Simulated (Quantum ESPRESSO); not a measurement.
```
K2PbO8S2
1.0
    2.79671     1.61468     7.08379
   -2.79671     1.61468     7.08379
    0.00000    -3.22937     7.08379
K Pb S O
2 1 2 8
Direct
  0.79628   0.79628   0.79628
  0.20372   0.20372   0.20372
  0.00000   0.00000   0.00000
  0.59906   0.59906   0.59906
  0.40094   0.40094   0.40094
  0.72071   0.72071   0.28320
  0.27929   0.27929   0.71680
  0.28320   0.72071   0.72071
  0.71680   0.27929   0.27929
  0.72071   0.28320   0.72071
  0.27929   0.71680   0.27929
  0.33126   0.33126   0.33126
  0.66874   0.66874   0.66874
```
The cell comes from the Materials Project (a computed structure). It is K2Pb(SO4)2 in R-3m; whether this form has been observed was not checked. Stability against distortions was not tested. Forces on the atoms reach 0.21 eV/Å at this level.

A lattice sum over point charges, one formal value an element (K +1, Pb +2, S +6, O -2), with no Sternheimer factor, costs far less than a self-consistent run. Taken along the main axis of each site's self-consistent tensor, it gives:

| site | V along that axis, point charges (a.u.) |
|---|---|
| K (atoms 1, 2) | -0.009 |
| Pb (atom 3) | -0.049 |
| S (atoms 4, 5) | -0.013 |
| O1 (atoms 6, 7, 8, 9, 10, 11) | 0.449 |
| O2 (atoms 12, 13) | 0.477 |

**Question.** How do the values of the PAW reconstruction of the field gradient on a scalar-relativistic PBE ground state (a modified build of Quantum ESPRESSO, JTH datasets) compare?

**Answer.** 
```
site  Vzz, PAW (a.u.)  PAW over point charges
----  ---------------  ----------------------
K              -0.023                     2.5
Pb             -1.270                      26
S              -0.095                     7.4
O1              1.398                     3.1
O2              1.361                     2.9
```
  Cores are frozen. Against all-electron runs on small test molecules, this scheme's |Vzz| missed by +10 % on K, −3 % on S, −2 to +6 % on O. Pb had no test against all-electron runs. Spin–orbit coupling is left out, a limit on Pb.
